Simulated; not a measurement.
Sr2GaSbO6 in space group Fm-3m (No. 225; Sr on 8c, Ga on 4a, Sb on 4b, O on 24e) at seven volumes, PBEsol (plane waves, PAW), atoms relaxed at each with the cubic cell held fixed. One row is withheld.

```
V (Å³/atom)  P (GPa)  gap on the k-mesh (eV)
-----------  -------  ----------------------
11.099         19.12                    2.31
11.465         11.63                    1.88
11.830          5.32                    1.49
12.196          0.01                    1.12
12.562         -4.46                    0.77
12.928             ?                       ?
13.294        -11.37                    0.16
```

Question: Fit the shown pressures and predict the withheld one.

Answer: Third-order Birch–Murnaghan: P = (3/2)B₀(x^(7/2) − x^(5/2))[1 + (3/4)(B′ − 4)(x − 1)] with x = (V₀/V)^(2/3). Least squares on the six rows gives V₀ = 12.197 Å³/atom, B₀ = 162.0 GPa, B′ = 4.75. At V = 12.928, x = 0.9619 and P = -8.21 GPa. The run itself gave -8.22 GPa.

Question: Do the same for the gap.

Answer: A parabola in y = ln(V/V₀) gives E_g = 1.12 + (-11.9)y + (8)y² eV; at y = 0.0582 that is 0.46 eV. The run gave 0.46 eV.

The workflow started from a Materials Project entry (that database holds measured and hypothetical structures alike); the Crystallography Open Database copy checked does not list it. Its standing as an ambient phase is unchecked. The PBEsol relaxation kept the symmetry of its start; its stability against distortions is not shown here. Spin–orbit coupling is left out wherever it is not named.

Potentials: the later of the program's two PAW sets.
